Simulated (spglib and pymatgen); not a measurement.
## Sr₂Sb: a form to analyse

A powder of Sr2Sb is tetragonal.

Simulated powder pattern, Co Kα, λ = 1.79026 Å (kinematic, ideal powder, no thermal factors, no anomalous dispersion; the 18 strongest lines at most, above 1 %, up to 2θ = 90°):

| 2θ (°) | I/Imax (%) |
|---|---|
| 21.21 | 14 |
| 29.01 | 28 |
| 31.31 | 78 |
| 35.05 | 26 |
| 35.77 | 34 |
| 37.44 | 100 |
| 41.49 | 65 |
| 46.34 | 13 |
| 55.41 | 29 |
| 55.91 | 19 |
| 60.12 | 22 |
| 63.93 | 10 |
| 68.24 | 6.8 |
| 69.35 | 16 |
| 70.87 | 13 |
| 71.53 | 14 |
| 73.01 | 29 |
| 85.60 | 16 |

Q: What lattice and cell parameters give these lines?

A: Centring I, a = b = 5.0547 Å, c = 17.8349 Å, α = β = γ = 90.00°. Lines: 21.21° (101), 29.01° (110), 31.31° (112), 35.05° (006), 35.77° (105), 37.44° (114), 41.49° (200), 46.34° (107), 55.41° (206), 55.91° (215), 60.12° (220), 63.93° (217), 68.24° (1 1 10), 69.35° (312), 70.87° (1 0 11), 71.53° (226), 73.01° (314), 85.60° (2 1 11). The structure behind the pattern has space group I4/mmm (No. 139); the lines alone need not fix it.

Structure: Materials Project mp-15624, relaxed with DFT. Worked out with spglib and pymatgen to 0.01 Å.
